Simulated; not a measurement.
Given:

GdMg2:
```yaml
crystal:
  lattice:
    - [0.00000, 4.30628, 4.30628]
    - [4.30628, 0.00000, 4.30628]
    - [4.30628, 4.30628, 0.00000]
  atoms:
    - { symbol: Gd, position: [0.50000, 0.50000, 0.50000] }
    - { symbol: Gd, position: [0.75000, 0.75000, 0.75000] }
    - { symbol: Mg, position: [0.12500, 0.12500, 0.12500] }
    - { symbol: Mg, position: [0.62500, 0.12500, 0.12500] }
    - { symbol: Mg, position: [0.12500, 0.12500, 0.62500] }
    - { symbol: Mg, position: [0.12500, 0.62500, 0.12500] }
```

This is the r²SCAN-relaxed structure. The run started spin-polarised and ended ferromagnetic.

Q: All from r²SCAN in a plane-wave PAW code, unless another level is named. Estimate the formation energy from the elements (no fitted shifts).

A: -0.11 eV/atom.

Q: What about the density of states at the Fermi level?

A: 0.76 states/eV per atom (mean over ±0.08 eV).

Space group Fd-3m (cubic Laves (MgCu2 type)). The workflow started from a Materials Project entry (that database holds measured and hypothetical structures alike); the Crystallography Open Database files this formula in space group No. 227, but the cells were not matched. Whether it is the stable phase at ambient conditions was not checked. The r²SCAN relaxation kept the symmetry of its start; whether a distortion lowers the energy is not shown. Magnetic state: ferromagnetic, chosen from 3 collinear starts compared on coarse meshes (ties went to the first, and starts can fall back to one state), not a proven ground state. Caveat: open 4f shells can settle in a state that is not the lowest. Other orbital occupations within this spin state were not tried. No Hubbard U is applied. The references are the lowest solids computed at this level, not always the standard phases. Scalar-relativistic: spin–orbit coupling is off unless named, which matters more the heavier the elements.

Potentials: the later of the program's two PAW sets.
